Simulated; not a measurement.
**Ga3AsP2: balancing the decomposition**

These are results of an electronic-structure code, DFT PBE, scalar-relativistic, plane waves, PAW, not measurements. Settings: cutoff 420 eV, Γ-centred meshes spaced at most about 0.3 Å⁻¹ (2π included), Gaussian smearing. No spin polarisation.

Formation energies are uncorrected and refer to the elements' standard structures at the same level. The references include black phosphorus.

All energies are static (0 K, no zero-point motion). The reference forms of As and P are held partly by dispersion forces, which this level lacks.

A trial structure of Ga3AsP2 (reached from: P and As ordered on wurtzite sites; relaxed: space group P6_3mc (No. 186), a = 3.936 Å, c = 19.470 Å) has a formation energy of -0.386 eV/atom. At its composition the lowest mixture among the elements and 5 reference phases computed alike (others may be missing) consists of these:

| phase | source | ΔE_f (eV/atom) |
| --- | --- | --- |
| GaAs (F-43m) | COD | -0.352 |
| GaP (F-43m) | Materials Project | -0.432 |

Question: Write the balanced decomposition and find its energy per atom, per formula unit and per mole of formula units.

Answer: Balancing Ga, As and P gives Ga3AsP2 → GaAs + 2 GaP. The left side holds 6 atoms, and the products take 2/6 (GaAs) and 4/6 (GaP) of them. The mixture therefore lies at 2/6 × (-0.352) + 4/6 × (-0.432) = -0.405 eV/atom. The reaction energy is -0.405 − (-0.386) = -0.019 eV/atom. Times 6 atoms that is -0.114 eV per Ga3AsP2, and times 96.485 it is -11 kJ per mole of Ga3AsP2. Decomposition is downhill, so the trial structure is unstable against this mixture. A margin this small is within the errors of the functional.
